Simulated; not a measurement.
SnClF and its competing phases

Computed with DFT PBE, scalar-relativistic, plane waves, PAW. All cells share a 420 eV cutoff and Γ-centred k meshes spaced at most about 0.3 Å⁻¹ (2π included). No spin polarisation.

Energies over the elements count from the elements' standard structures at the same level (Cl₂, F₂ as molecules), with no fitted energy shifts. The references include grey tin.

These are static total energies at zero pressure. Weakly bound directions are ill-defined at this level, which has no dispersion term (Immm, Pnma), and this can change margins and order among such cells.

The competitors are the elements and 12 reference phases of this chemical system (from databases or known types, among them ClF, ClF3, ClF5, Sn2ClF3, Sn3F8, SnCl, SnCl2, SnCl4), relaxed at the same level; other known phases may be missing.

The candidate was reached from: random cell.

```yaml
crystal:
  lattice:
    - [-2.24851, 2.80344, 3.38309]
    - [2.24851, -2.80344, 3.38309]
    - [2.24851, 2.80344, -3.38309]
  atoms:
    - { symbol: Sn, position: [0.50000, 0.50000, 0.00000] }
    - { symbol: Cl, position: [0.00000, 0.50000, 0.50000] }
    - { symbol: F, position: [0.50000, 0.00000, 0.50000] }
```

Question: Is it stable, and against what?

Answer: Not the lowest form: another structure of the same formula lies lower. Its formation energy is -1.428 eV/atom. The lowest competing phase at this composition is this:

```
phase    space group  source  share of atoms  ΔE_f (eV/atom)
SnClF  Pnma (No. 62)     COD          1.0000          -1.673
```

The candidate lies 0.25 eV/atom above this phase. The candidate matches no cell in the subsets of the Crystallography Open Database and the Materials Project at hand. The margin is far too high for a likely synthesis.
